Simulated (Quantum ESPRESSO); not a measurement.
## Band energies of GaS

```
GaS
1.0
    1.80144     1.04006     7.68718
   -1.80144     1.04006     7.68718
    0.00000    -2.08012     7.68718
S Ga
2 2
Direct
  0.23337   0.23337   0.23337
  0.76663   0.76663   0.76663
  0.94700   0.94700   0.94700
  0.05300   0.05300   0.05300
```

PBE (stringent potentials; pw.x of Quantum ESPRESSO, ONCV potentials, no spin-orbit coupling); path ΓLB1,BZΓX,QFP1Z,LP; energies in eV from the valence-band maximum.

| k (1/Å) | point | band 23 | band 24 | band 25 | band 26 | band 27 | band 28 | band 29 | band 30 |
|---|---|---|---|---|---|---|---|---|---|
| 0.00 | Γ | -1.64 | -1.64 | -1.59 | -1.59 | -1.48 | 2.14 | 2.98 | 4.50 |
| 0.45 |  | -3.82 | -2.57 | -2.23 | -2.17 | -1.03 | 2.56 | 3.20 | 3.80 |
| 1.02 | L | -3.77 | -3.15 | -2.87 | -2.82 | -1.47 | 1.62 | 2.49 | 2.78 |
| 1.64 | B1 | -4.84 | -4.63 | -2.73 | -2.73 | -2.11 | 2.42 | 2.94 | 3.29 |
| 1.64 | B | -4.84 | -4.63 | -2.73 | -2.73 | -2.11 | 2.42 | 2.94 | 3.29 |
| 2.05 |  | -3.61 | -3.55 | -3.38 | -3.35 | -1.21 | 3.11 | 3.16 | 3.67 |
| 2.45 |  | -2.94 | -2.80 | -2.07 | -1.89 | -0.19 | 2.55 | 3.52 | 4.22 |
| 2.76 | Z | -1.71 | -1.71 | -1.52 | -1.52 | 0.00 | 1.48 | 2.76 | 4.62 |
| 3.03 |  | -1.67 | -1.67 | -1.57 | -1.57 | -1.09 | 2.04 | 2.91 | 4.52 |
| 3.17 | Γ | -1.64 | -1.64 | -1.59 | -1.59 | -1.48 | 2.14 | 2.98 | 4.50 |
| 3.56 |  | -3.50 | -2.43 | -2.30 | -2.17 | -1.05 | 3.02 | 3.27 | 4.47 |
| 4.06 |  | -4.34 | -4.05 | -3.83 | -2.38 | -1.35 | 2.59 | 2.86 | 3.63 |
| 4.35 | X | -4.86 | -4.64 | -2.77 | -2.73 | -2.06 | 2.51 | 2.78 | 3.34 |
| 4.35 | Q | -4.86 | -4.64 | -2.77 | -2.73 | -2.06 | 2.51 | 2.78 | 3.34 |
| 4.91 | F | -3.44 | -3.14 | -3.03 | -2.64 | -1.93 | 1.63 | 2.40 | 2.69 |
| 4.91 | P1 | -3.50 | -3.15 | -3.01 | -2.66 | -1.88 | 1.81 | 2.20 | 2.80 |
| 5.27 |  | -3.83 | -3.64 | -2.66 | -2.34 | -1.01 | 2.25 | 2.72 | 3.64 |
| 5.71 |  | -2.21 | -2.10 | -1.84 | -1.62 | -0.06 | 1.97 | 3.18 | 4.33 |
| 5.88 | Z | -1.71 | -1.71 | -1.52 | -1.52 | 0.00 | 1.48 | 2.76 | 4.62 |
| 5.88 | L | -3.77 | -3.15 | -2.87 | -2.82 | -1.47 | 1.62 | 2.49 | 2.78 |
| 6.16 | P | -3.50 | -3.15 | -3.01 | -2.66 | -1.88 | 1.81 | 2.20 | 2.80 |

The PBE gap is direct, 1.48 eV at Z.

Spin-orbit splittings are left out.

Geometry relaxed with PBE+D3(BJ).

This is not the ordinary phase of the substance; no match was found in the copy of COD used, and its stability was not checked.
